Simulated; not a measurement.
**Question.** RbCeSe₂ in space group R-3m (No. 166; Rb on 3a, Ce on 3b, Se on 6c) is relaxed with plane-wave PAW r²SCAN. What lattice parameters of the conventional cell result?

**Answer.** a = 4.421 Å, c = 23.812 Å.

**Question.** Give the free coordinates with the occupied sites.

**Answer.** In one choice of origin and axes:

| atom | site | symmetry | x | y | z |
|---|---|---|---|---|---|
| Rb | 3a | -3m | 0.0000 | 0.0000 | 0.0000 |
| Ce | 3b | -3m | 0.0000 | 0.0000 | 0.5000 |
| Se | 6c | 3m | 0.0000 | 0.0000 | 0.2337 |

**Question.** Is it a metal or does it have a gap at this level?

**Answer.** A gap of 0.97 eV.

The workflow started from a Materials Project entry (that database holds measured and hypothetical structures alike); the Crystallography Open Database files this formula in space group No. 166, but the cells were not matched. Whether it is the stable phase at ambient conditions was not checked. The cell was relaxed with r²SCAN under the symmetry of its start; its stability against distortions is not shown here. Spin order of the final state: ferromagnetic, chosen from 2 collinear starts compared on coarse meshes (ties went to the first, and starts can fall back to one state), not a proven ground state. Caveat: open 4f shells can settle in a state that is not the lowest. Other orbital occupations within this spin state were not tried. No Hubbard U is applied. Spin–orbit coupling is left out wherever it is not named.

Potentials: the later of the program's two PAW sets.
